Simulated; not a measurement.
Crystals of one structure type (fcc (Cu type)) and one family of elements, relaxed and computed with plane-wave PAW r²SCAN.

```tsv
crystal	V (Å³/atom)	K_Hill (GPa)
Os	14.07	420
Ir	14.21	379
Pt	15.29	?
Au	17.53	154
```

Fit a straight line to ln K against ln V and predict the withheld value.

Least squares on the 3 shown rows: ln K = -4.44 × ln V + (17.751), with a scatter of 2 %. For Pt this gives 282. The run itself gave 272, somewhat lower. With two parameters fitted to three rows, the scatter understates the uncertainty of a prediction, so this miss alone does not mark Pt as an exception.

Not the usual ambient phase: Os, fcc (Cu type). All cells were relaxed under the symmetry of their starts (and spin orders); stability against distortions was not tested throughout. Rows with no word on spin ran without spin polarisation. Scalar-relativistic: spin–orbit coupling is off unless named, which matters more the heavier the elements.

Potentials: the earlier of the program's two PAW sets.
